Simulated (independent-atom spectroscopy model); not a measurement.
**Angle-resolved photoemission from 2 nm InP on Si**

Simulated: angle-resolved photoelectron peak ratio of a uniform film on a substrate, with effective attenuation lengths from TPP-2M inelastic mean free paths (nominal band gaps) corrected for elastic scattering by the single-scattering albedo, Dirac-Hartree-Slater cross sections, magic-angle geometry in the dipole approximation. Angles are from the surface normal. Film InP (4.46 g/cm³) on Si (2.33 g/cm³), photon energy 9251.7 eV, peaks In 2p3/2 (film) and Si 1s (substrate).

Attenuation lengths: 8.77 nm for the film peak in the film, 11.4 nm for the substrate peak in the film and 12.1 nm in the substrate.

The ratio is R = R∞·[1 − exp(−d/(L_f cos θ))]/exp(−d/(L_s cos θ)), with L_f and L_s the first two lengths and R∞ = 1.619 the ratio of the bulk signals, which holds the third.

```tsv
emission angle (°)	film/substrate ratio
0	0.394
10	0.400
20	0.421
30	0.459
40	0.524
45	0.572
50	0.636
55	0.721
```
